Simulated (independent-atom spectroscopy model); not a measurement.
Electron backscattering and penetration of Ca₃NbO₆

Material: Ca₃NbO₆, density 3.732 g/cm³ (from a DFT-relaxed cell). Monte Carlo simulation with 6000 electron tracks, free-atom Dirac elastic cross sections and the Joy-Luo stopping power; no straggling, secondaries or channelling.

Beam tilt 70° from the normal.

```
beam (keV)  backscatter coefficient  mean exit energy / beam energy  depth holding 99 % of tracks (nm)  median deposition depth (nm)  radius holding 90 % of exits (nm)
         5                     0.52                            0.77                                200                            46                                130
        10                     0.54                            0.79                                620                           150                                410
        30                     0.54                            0.80                               4000                          1000                               2600
```

Run: 1.2 s of CPU time on 1 thread of Intel(R) Xeon(R) Processor @ 2.60GHz (shared host), peak memory 0.87 GiB.
